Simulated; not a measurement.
# Property card for KMgH$_{3}$

KMgH$_{3}$:
```
KMgH3
1.0
    3.97639     0.00000     0.00000
    0.00000     3.97639     0.00000
    0.00000     0.00000     3.97639
K Mg H
1 1 3
Cartesian
  0.00000   0.00000   0.00000
  1.98820   1.98820   1.98820
  1.98820   0.00000   1.98820
  0.00000   1.98820   1.98820
  1.98820   1.98820   0.00000
```

Space group Pm-3m (No. 221), cubic perovskite; conventional cell a = b = c = 3.9764 Å, α = β = γ = 90.00°.

Method: the unnamed program at the PBEsol level (PAW). The cell and atoms are relaxed at this level. Other levels are named where they apply.

Cell and energy:

```yaml
volume_per_atom: 12.57 Å³
density: 1.75 g/cm³
Formation energy from the elements (no fitted shifts): -0.29 eV/atom
```

Electronic structure:

```yaml
band_gap: 2.36 eV (indirect)
valence_band_maximum: at X
conduction_band_minimum: at R
smallest_direct_gap_on_the_standard_path: 4.55 eV
electron_effective_mass: 0.35 mₑ (isotropic)
Weight of the conduction-edge state by species (Voronoi cells): H 54 %, Mg 44 %
hole_effective_mass: 0.50, 0.50, 1.6 mₑ (principal values)
Weight of the valence-edge state by species (Voronoi cells): H 94 %, Mg 4 %
HSE06 gap on the PBEsol cell: 3.61 eV
```

Mechanics:

```yaml
Bulk modulus (Birch–Murnaghan fit): 36.5 GPa
Pressure derivative B′: 3.7
Elastic constants (relaxed ions, GPa): C11 = 72.4, C12 = 18.6, C44 = 38.9
mechanical_stability: stable (all eigenvalues of C positive)
hill_bulk_and_shear_moduli: 36.6 and 33.5 GPa
Young's modulus: 77.1 GPa
Poisson's ratio: 0.15
debye_temperature_from_the_elastic_constants: 615 K
```

Dielectric response:

```yaml
Electronic dielectric constant ε∞ (DFPT): 3.70
Born charges (a third of the trace): K +0.97, Mg +1.86, H -0.94 e
```

The first step of the workflow began from a Materials Project structure, measured or hypothetical; the Crystallography Open Database files this formula in space group No. 221, but the cells were not matched. Its standing as an ambient phase is unchecked. Symmetry was held in the PBEsol relaxation; its stability against distortions is not shown here. The references are the lowest solids computed at this level, not always the standard phases (solids in place of the gases).

Potentials: the later of the program's two PAW sets.
